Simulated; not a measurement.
A run. Input:

Input:
```yaml
crystal:
  lattice:
    - [3.2473606866, 0.0, 0.0]
    - [-1.6236803433, 2.8122968498, 0.0]
    - [0.0, 0.0, 33.0]
  periodic: [true, true, false]
  atoms:
    - { symbol: W, position: [0.0, 0.0, 0.5] }
    - { symbol: Se, position: [0.3333333333, 0.6666666667, 0.4495503732] }
    - { symbol: Se, position: [0.3333333333, 0.6666666667, 0.5504496268] }
kpoints:
  mp_grid: { grid: [12, 12, 1] }
basis: { xc_grid: 2 }
hamiltonian:
  xc: lda
  pseudopotentials: { kind: paw }
scf:
  occupations: { method: gaussian, width: 0.01 }
relax:
  f_tol: 0.002
  max_steps: 80
  cell: { stress_2d_tol: 0.01 }
output:
  eigenvalues: true
```

Output (shortened):

```
Pseudopotential: W, paw, valence charge 14
Pseudopotential: Se, paw, valence charge 16
Functional definition: SPW92
Crystal: 3 atoms, lattice volume = 301.374 Å³
Basis set: ecut = 420 eV, 6003 PW (Γ), exchange–correlation on 48×48×450 points (8 copies of the dense FFT grid, shifted against one another)
Bands: 28, of which v1, the nominal top of the filled ones, is band 23 counted from 1 (22 counted from 0)
Symmetry: 12 space group operations
Space group: P-6m2 (ITA 187), of the structure as read, at distance tolerance 6.7e-5 Å
k-points: 19 of 144 (time reversal used)
SCF iter   1: F=—  HF=-20898.069785 eV  |F-HF|=—  |Δ(HF+E_count)|=         —  Δρ=3.14e-3  dr2=3.51e-2  ethr=1.77e-3  ⟨swp⟩=15.8  Hψ=3790  notcnv=0
preconditioner: auto → Resta (q_TF=auto, 1.994 Å⁻¹)
SCF iter   2: F=—  HF=-20898.067809 eV  |F-HF|=—  |Δ(HF+E_count)|=   1.98e-3  Δρ=2.38e-3  dr2=3.52e-2  ethr=7.63e-5  ⟨swp⟩=4.6  Hψ=1572  notcnv=0  defer=19
SCF iter   3: F=—  HF=-20898.063406 eV  |F-HF|=—  |Δ(HF+E_count)|=   4.40e-3  Δρ=1.26e-3  dr2=2.71e-3  ethr=7.63e-5  ⟨swp⟩=2.7  Hψ=773  notcnv=0  defer=19
SCF iter   4: F=—  HF=-20898.063779 eV  |F-HF|=—  |Δ(HF+E_count)|=   3.73e-4  Δρ=2.08e-4  dr2=6.21e-5  ethr=5.90e-6  ⟨swp⟩=3.3  Hψ=994  notcnv=0  defer=19
SCF iter   5: F=—  HF=-20898.063722 eV  |F-HF|=—  |Δ(HF+E_count)|=   5.71e-5  Δρ=5.87e-5  dr2=8.98e-6  ethr=1.35e-7  ⟨swp⟩=3.9  Hψ=1261  notcnv=0  defer=19
SCF iter   6: F=—  HF=-20898.063726 eV  |F-HF|=—  |Δ(HF+E_count)|=   3.93e-6  Δρ=1.85e-5  dr2=3.34e-6  ethr=1.95e-8  ⟨swp⟩=2.7  Hψ=1020  notcnv=0  defer=19
SCF iter   7: F=—  HF=-20898.063726 eV  |F-HF|=—  |Δ(HF+E_count)|=   1.88e-7  Δρ=4.47e-6  dr2=2.13e-7  ethr=7.26e-9  ⟨swp⟩=3.0  Hψ=813  notcnv=0  defer=19
iter 8 did not close the SCF: its close was put off until two iterations running show no level that it waits for move by more than its bar …
SCF iter   8: F=-20898.063726 eV  HF=-20898.063726 eV  |F-HF|=3.79e-9  |Δ(HF+E_count)|=   2.94e-8  Δρ=1.45e-6  dr2=1.64e-8  ethr=2.17e-10  ⟨swp⟩=18.1  Hψ=3219  notcnv=0
iter 9 did not close the SCF: its close was put off until two iterations running show no level that it waits for move by more than its bar …
SCF iter   9: F=-20898.063726 eV  HF=-20898.063726 eV  |F-HF|=6.18e-11  |Δ(HF+E_count)|=   5.23e-9  Δρ=3.42e-7  dr2=8.82e-10  ethr=3.56e-11  ⟨swp⟩=3.9  Hψ=2157  notcnv=0
SCF iter  10: F=-20898.063726 eV  HF=-20898.063726 eV  |F-HF|=4.73e-11  |Δ(HF+E_count)|=  5.02e-10  Δρ=1.05e-7  dr2=1.11e-10  ethr=1.92e-12  ⟨swp⟩=2.6  Hψ=1827  notcnv=0
SCF 1 converged in 10 iterations: F = -20898.063726 eV  dr2 = 1.11e-10
relax step   1: F+E_penalty+E_count = -20898.06372608 eV  Δ(F+E_penalty+E_count) = +0.000e0 eV  max|allowed force component| = 4.277e-4 eV/Å  Δτ_max = 0.0000 Å  P = -0.005 N/m  Ω = 301.374 Å³  fix = [c, alpha, beta]  reactions: c  0.000 N/m  (10 SCF iters, …
Crystal: 3 atoms, lattice volume = 301.374 Å³
iter 1 solved again at ethr=3.71e-7 eV; its pass at ethr=3.10e-3 eV (dr2=1.71e-4 eV) is discarded
SCF iter   1: F=—  HF=-20898.063838 eV  |F-HF|=—  |Δ(HF+E_count)|=         —  Δρ=7.15e-7  dr2=1.26e-9  ethr=3.71e-7  ⟨swp⟩=7.4  Hψ=6270  notcnv=0
preconditioner: auto → Resta (q_TF=auto, 1.994 Å⁻¹)
SCF iter   2: F=—  HF=-20898.063726 eV  |F-HF|=—  |Δ(HF+E_count)|=   1.11e-4  Δρ=5.32e-7  dr2=1.02e-9  ethr=2.74e-12  ⟨swp⟩=7.8  Hψ=2402  notcnv=0
SCF iter   3: F=—  HF=-20898.063726 eV  |F-HF|=—  |Δ(HF+E_count)|=  3.06e-10  Δρ=2.79e-7  dr2=3.04e-10  ethr=2.22e-12  ⟨swp⟩=3.5  Hψ=1054  notcnv=0
SCF iter   4: F=—  HF=-20898.063726 eV  |F-HF|=—  |Δ(HF+E_count)|=  1.46e-11  Δρ=2.28e-7  dr2=1.62e-10  ethr=6.60e-13 (applied; sched 1.00e-12)  ⟨swp⟩=2.0  Hψ=703  notcnv=0
SCF iter   5: F=—  HF=-20898.063726 eV  |F-HF|=—  |Δ(HF+E_count)|=  5.09e-11  Δρ=8.65e-8  dr2=2.40e-11  ethr=3.53e-13 (applied; sched 1.00e-12)  ⟨swp⟩=3.7  Hψ=1183  notcnv=0
SCF iter   6: F=-20898.063726 eV  HF=-20898.063726 eV  |F-HF|=1.02e-10  |Δ(HF+E_count)|=  6.55e-11  Δρ=7.59e-9  dr2=1.32e-13  ethr=1.00e-12  ⟨swp⟩=9.1  Hψ=4007  notcnv=0
SCF 2 converged in 6 iterations: F = -20898.063726 eV  dr2 = 1.32e-13
relax step   2: F+E_penalty+E_count = -20898.06372608 eV  Δ(F+E_penalty+E_count) = +2.183e-11 eV  max|allowed force component| = 4.261e-4 eV/Å  Δτ_max = 0.0000 Å  P = -0.005 N/m  Ω = 301.374 Å³  fix = [c, alpha, beta]  reactions: c  0.000 N/m  stress off …
basis re-selected at this cell: Δ(F+E_penalty+E_count) = +2.183e-11 eV, ΔP =  0.000 N/m vs the last step
the relaxation is at rest under the 12 symmetry operations that the run kept from its start: a minimum is not shown …
SCF converged after 6 iterations
Stability not checked: this state was not tested for a lower state beside it, because too few of the mixer's solves of this state at the end of the SCF gave a …
Free energy (F): -20898.063726 eV
Harris-Foulkes:  -20898.063726 eV  (|F-HF|=1.02e-10)
Internal energy: -20898.063726 eV  (E = F + TS)
E sigma→0 (E₀):  -20898.063726 eV
Fermi energy:    -4.508265 eV
--- Per-component energies (eV) ---
  E_band       = -1671.239709
  E_kinetic    = 693.297093
  E_local      = -142710.157790  (includes V_loc(G=0)·N_el)
  E_nonlocal   = -1170.922541
  E_hartree    = 70829.499322
  E_xc         = -474.119668
  E_vxc        = -438.375363  (∫ρ·V_xc dr)
  E_paw        = -11964.088031  (= ΣΔE_a)
  E_vpaw       = 295.921569  (= ΣTr[D̂ρ^β])
  E_aug_tail   = -0.001301  (compensation charges beyond the density's cutoff)
  E_ewald      = 63893.711313
  E_core_change = 4.717877  (= ΣΔE_core)
  E_smearing   =  0.000000  (= −TS)
  E_closure    = 0.000000  (closes the sum)
  Σ components = -20898.063726   (vs F -20898.063726, Δ=0.00e0)
  [band-id]    e_kinetic+e_local+e_nonlocal+2·e_hartree+e_vxc+e_vpaw+e_augmentation_tail = -1671.239689   (vs E_band -1671.239709, Δ=1.97e-5)
--- Forces (eV/Å), atoms counted from 1 ---
  atom   1  W      0.00000000     0.00000000     0.00000000
  atom   2  Se     0.00000000     0.00000000    -0.00042611
  atom   3  Se     0.00000000     0.00000000     0.00042611
  max |Σ_I F_I| component: 2.08e-17 eV/Å
--- 2D stress c σ (N/m, compression-positive) ---
       -0.005153       0.000000       0.000000
        0.000000      -0.005153       0.000000
        0.000000       0.000000       0.000000
  P = ½ c Tr σ = -0.0052 N/m
--- Band table (eV; the first three rows and the last of 19) ---
  k-point 0: bands = ["-79.1926", "-52.9950", "-52.9950", "-52.9943", "-52.9943", "-52.9634", "-52.9634", "-52.9621", "-52.9621", "-52.9506", "-52.9482", "-43.5069", "-43.3279", "-43.3279", "-20.3636", "-19.0399", "-11.7158", "-7.7092", "-7.7092", "-7.6269", …
  k-point 1: bands = ["-79.1918", "-52.9949", "-52.9946", "-52.9944", "-52.9939", "-52.9634", "-52.9634", "-52.9623", "-52.9621", "-52.9504", "-52.9481", "-43.5030", "-43.3466", "-43.3322", "-20.2526", "-18.9850", "-11.5740", "-8.0311", "-7.8686", "-7.5990", …
  k-point 2: bands = ["-79.1894", "-52.9947", "-52.9945", "-52.9936", "-52.9930", "-52.9636", "-52.9636", "-52.9628", "-52.9622", "-52.9500", "-52.9476", "-43.4923", "-43.3974", "-43.3439", "-19.9342", "-18.8279", "-11.1818", "-8.8034", "-8.4078", "-7.2937", …
  k-point 18: bands = ["-79.1783", "-52.9929", "-52.9914", "-52.9913", "-52.9911", "-52.9656", "-52.9646", "-52.9635", "-52.9633", "-52.9480", "-52.9453", "-43.5336", "-43.5022", "-43.4412", "-17.8983", "-17.8364", "-10.9296", "-10.7429", "-9.8330", …
--- Relaxed structure (1 steps of the walk, 1 accepted, 1 SCFs on fresh bases) ---
  F+E_penalty+E_count = -20898.06372608 eV   max|allowed force component| = 4.261e-4 eV/Å   (the final SCF, on the basis selected at the relaxed cell)
  cell:  # Å, volume = 301.3739 Å³
    - [3.2473606865731663, 0.0, 0.0]
    - [-1.6236803432865832, 2.8122968498232384, 0.0]
    - [0.0, 0.0, 33.0]
  atoms:
    - { symbol: W, position: [0.0, -2.878355989888597e-17, 0.5] }
    - { symbol: Se, position: [0.33333333333333326, 0.6666666666666665, 0.4495503732] }
    - { symbol: Se, position: [0.33333333333333326, 0.6666666666666665, 0.5504496268] }
```

Cost: about 50 core-seconds (a rough figure) on shared cores.

A layer that has been made, often on a substrate. The LDA relaxation kept the symmetry of its start; whether a distortion lowers the energy is not shown. No spin polarisation was allowed. Scalar-relativistic: spin–orbit coupling is off unless named, which matters more the heavier the elements.

Potentials: the later of the program's two PAW sets.

The program is a plane-wave DFT code.
